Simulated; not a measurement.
A run. Input:

Input:
```yaml
crystal:
  lattice:
    - [3.2282623014, 0.0, 0.0]
    - [-1.6141311507, 2.7957571631, 0.0]
    - [0.0, 0.0, 5.1475946796]
  atoms:
    - { symbol: Mg, position: [0.3333333333, 0.6666666667, 0.75] }
    - { symbol: Mg, position: [0.6666666667, 0.3333333333, 0.25] }
kpoints:
  mp_grid: { grid: [15, 15, 8] }
  band_path:
    path:
      - [[0.0, 0.0, 0.0], [0.5, 0.0, 0.0], [0.3333333333, 0.3333333333, 0.0], [0.0, 0.0, 0.0], [0.0, 0.0, 0.5], [0.5, 0.0, 0.5], [0.3333333333, 0.3333333333, 0.5], [0.0, 0.0, 0.5]]  # Γ-M-K-Γ-A-L-H-A
      - [[0.5, 0.0, 0.5], [0.5, 0.0, 0.0]]  # L-M
      - [[0.3333333333, 0.3333333333, 0.5], [0.3333333333, 0.3333333333, 0.0]]  # H-K
    npoints: 12
hamiltonian:
  xc: r2scan
  dispersion: d4
  pseudopotentials: { kind: paw }
scf:
  n_extra_bands: 8
  convergence: { dr2_threshold: 0.0000000001 }
  occupations: { method: gaussian, width: 0.1 }
checkpoint: { write: metal.run }
output:
  forces: true
  stress: true
  eigenvalues: true
  cutoff_correction: 700 eV
  dos:
    e_range: [-15.0, 12.0]
    de: 0.05
    nscf_kmesh: { grid: [22, 22, 12] }
    projected: { site_lists: { cell: [Mg] } }
```

Output (shortened):

```
Pseudopotential: Mg, paw, valence charge 10
Functional definition: r2SCAN
Crystal: 2 atoms, lattice volume = 46.459 Å³
Basis set: ecut = 500 eV, 1165 PW (Γ), exchange–correlation on 96×96×160 points (64 copies of the dense FFT grid, shifted against one another)
Bands: 18, of which v1, the nominal top of the filled ones, is band 10 counted from 1 (9 counted from 0)
Symmetry: 24 space group operations
Space group: P63/mmc (ITA 194), of the structure as read, at distance tolerance 3.6e-5 Å
k-points: 135 of 1800
SCF iter   1: F=—  HF=-3852.916497 eV  |F-HF|=—  |Δ(HF+E_count)|=         —  Δρ=7.49e-3  dr2=8.48e-3  dr2_τ=5.76e-4  ethr=1.77e-3  ⟨swp⟩=5.1  Hψ=12393  notcnv=0  defer=114
preconditioner: auto → none
SCF iter   2: F=—  HF=-3852.923913 eV  |F-HF|=—  |Δ(HF+E_count)|=   7.42e-3  Δρ=3.08e-3  dr2=2.05e-3  dr2_τ=6.37e-5  ethr=4.24e-5  ⟨swp⟩=2.0  Hψ=5612  notcnv=0  defer=328
SCF iter   3: F=—  HF=-3852.924628 eV  |F-HF|=—  |Δ(HF+E_count)|=   7.16e-4  Δρ=6.87e-4  dr2=1.46e-4  dr2_τ=4.18e-6  ethr=1.03e-5  ⟨swp⟩=3.0  Hψ=3461  notcnv=0  defer=328
SCF iter   4: F=—  HF=-3852.924713 eV  |F-HF|=—  |Δ(HF+E_count)|=   8.42e-5  Δρ=3.79e-5  dr2=5.98e-7  dr2_τ=3.32e-8  ethr=7.29e-7  ⟨swp⟩=1.9  Hψ=2316  notcnv=0  defer=328
SCF iter   5: F=—  HF=-3852.924713 eV  |F-HF|=—  |Δ(HF+E_count)|=   2.00e-7  Δρ=6.42e-6  dr2=1.44e-8  dr2_τ=8.11e-10  ethr=2.99e-9  ⟨swp⟩=2.3  Hψ=3178  notcnv=0  defer=328
SCF iter   6: F=—  HF=-3852.924713 eV  |F-HF|=—  |Δ(HF+E_count)|=   1.29e-8  Δρ=4.22e-7  dr2=1.04e-10  dr2_τ=4.91e-12  ethr=7.22e-11  ⟨swp⟩=2.0  Hψ=3376  notcnv=0  defer=328
SCF iter   7: F=-3852.924713 eV  HF=-3852.924713 eV  |F-HF|=4.55e-13  |Δ(HF+E_count)|=  5.00e-12  Δρ=1.86e-8  dr2=1.92e-13  dr2_τ=1.27e-14  ethr=1.00e-12  ⟨swp⟩=8.4  Hψ=8840  notcnv=0
WARN: dispersion: an atom stands within reach of a switch of its C6 between two reference coordination numbers of its element …
SCF 1 converged in 7 iterations: F = -3852.924713 eV  dr2 = 1.92e-13
NSCF: frozen V_eff on 111 k-points
NSCF: frozen V_eff on 364 k-points
SCF converged after 7 iterations
Free energy (F): -3852.924713 eV
Harris-Foulkes:  -3852.924713 eV  (|F-HF|=4.55e-13)
Internal energy: -3852.920735 eV  (E = F + TS)
E sigma→0 (E₀):  -3852.922724 eV
Entropy (-TS):   -0.003977 eV (-1.989 meV/atom)
Estimated correction to a cutoff of 700 eV: -0.002711 eV
Fermi energy:    5.572990 eV
--- Per-component energies (eV) ---
  E_band       = -745.719439
  E_kinetic    = 148.379142
  E_local      = -3252.871449  (includes V_loc(G=0)·N_el)
  E_nonlocal   = 191.722710
  E_hartree    = 1162.695610
  E_xc         = -52.610143
  E_vxc        = -76.391533  (∫ρ·V_xc dr)
  E_paw        = -592.638800  (= ΣΔE_a)
  E_vpaw       = -86.943468  (= ΣTr[D̂ρ^β])
  E_aug_tail   = -0.000003  (compensation charges beyond the density's cutoff)
  E_vtau       = 4.993940  (kinetic-family band-sum trace: ∫τ·v_τ [+ j·A + Jᵃ·Aᵃ] dr)
  E_ewald      = -1457.432114
  E_disp       = -0.113272  (pairwise vdW)
  E_core_change = -0.052416  (= ΣΔE_core)
  E_smearing   = -0.003977  (= −TS)
  E_closure    =  0.000000  (closes the sum)
  Σ components = -3852.924713   (vs F -3852.924713, Δ=0.00e0)
  [band-id]    e_kinetic+e_local+e_nonlocal+2·e_hartree+e_vxc+e_vpaw+e_augmentation_tail+e_vtau = -745.719441   (vs E_band -745.719439, Δ=-2.13e-6)
--- Forces (eV/Å), atoms counted from 1 ---
  atom   1  Mg     0.00000000     0.00000000     0.00000000
  atom   2  Mg     0.00000000     0.00000000     0.00000000
  max |Σ_I F_I| component: 1.39e-17 eV/Å
--- Stress (GPa, compression-positive) ---
        0.004764       0.000000       0.000000
        0.000000       0.004764       0.000000
        0.000000       0.000000      -0.006412
  P = ⅓ Tr σ = 0.0010 GPa (0.010 kbar)
--- Band table (eV; the first three rows and the last of 135) ---
  k-point 0: bands = ["-73.4524", "-73.4493", "-38.5668", "-38.5384", "-38.5384", "-38.5329", "-38.5329", "-38.5320", "-1.7674", "3.7916", "4.5537", "16.9765", "16.9765", "17.0889", "17.0889", "18.1337", "19.7012", "21.1219"]
  k-point 1: bands = ["-73.4523", "-73.4494", "-38.5655", "-38.5382", "-38.5382", "-38.5334", "-38.5331", "-38.5331", "-1.6722", "2.7614", "5.7477", "17.0501", "17.0501", "17.1509", "17.1509", "17.4054", "19.7608", "19.9377"]
  k-point 2: bands = ["-73.4519", "-73.4497", "-38.5618", "-38.5376", "-38.5376", "-38.5371", "-38.5337", "-38.5337", "-1.3872", "1.5925", "7.4076", "15.4786", "17.2610", "17.2610", "17.3289", "17.3289", "19.7338", "19.9182"]
  k-point 134: bands = ["-73.4490", "-73.4490", "-38.5593", "-38.5593", "-38.5515", "-38.5515", "-38.5385", "-38.5385", "5.6964", "5.6964", "6.1599", "6.1599", "7.3445", "7.3445", "17.4714", "17.4714", "17.5768", "17.5768"]
```

Cost: around 50 core-seconds (rough) on shared cores.

Space group P6_3/mmc (hcp (Mg type)). The cell was relaxed with r²SCAN+D4 under the symmetry of its start. The pairwise dispersion correction was not fitted to metals.

Potentials: the later of the program's two PAW sets.

The program is a plane-wave DFT code.
